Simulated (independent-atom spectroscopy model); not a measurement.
# X-ray reflectivity of Pd / GaN / SiC

Simulated: specular X-ray reflectivity by Parratt recursion with Névot-Croce roughness and Henke factors; no beam divergence or background; θ is the grazing angle of incidence, not 2θ. Photon energy 8047.8 eV; layers from the top.

| layer | density (g/cm³) | thickness (nm) | roughness of its top (nm) |
| --- | --- | --- | --- |
| Pd | 10.77 | 3.1 | 0.6 |
| GaN | 6.08 | 30.3 | 0.8 |
| SiC | 3.21 | substrate | 0.86 |

(θ (°), log₁₀ R): (0.080, -0.01), (0.110, -0.02), (0.140, -0.03), (0.170, -0.03), (0.200, -0.04), (0.230, -0.05), (0.260, -0.06), (0.290, -0.08), (0.320, -0.11), (0.350, -0.40), (0.380, -0.47), (0.410, -0.78), (0.440, -0.88), (0.470, -0.84), (0.500, -1.12), (0.530, -1.23), (0.560, -1.15), (0.590, -1.30), (0.620, -1.54), (0.650, -1.52), (0.680, -1.51), (0.710, -1.68), (0.740, -1.88), (0.770, -1.87), (0.800, -1.87), (0.830, -2.03), (0.860, -2.24), (0.890, -2.25), (0.920, -2.24), (0.950, -2.38), (0.980, -2.60), (1.010, -2.67), (1.040, -2.65), (1.070, -2.76), (1.100, -2.99), (1.130, -3.11), (1.160, -3.08), (1.190, -3.16), (1.220, -3.39), (1.250, -3.57), (1.280, -3.54), (1.310, -3.57), (1.340, -3.78), (1.370, -3.99), (1.400, -3.95), (1.430, -3.94), (1.460, -4.09), (1.490, -4.29), (1.520, -4.26), (1.550, -4.20), (1.580, -4.30), (1.610, -4.46), (1.640, -4.46), (1.670, -4.40), (1.700, -4.45), (1.730, -4.58), (1.760, -4.62), (1.790, -4.59), (1.820, -4.61), (1.850, -4.71)

The reflectivity stays below one half from 0.35° on. Away from its ends the grid shows 10 minima deeper than 0.02 in log₁₀ R, and log₁₀ R is -4.7 at 1.85°.
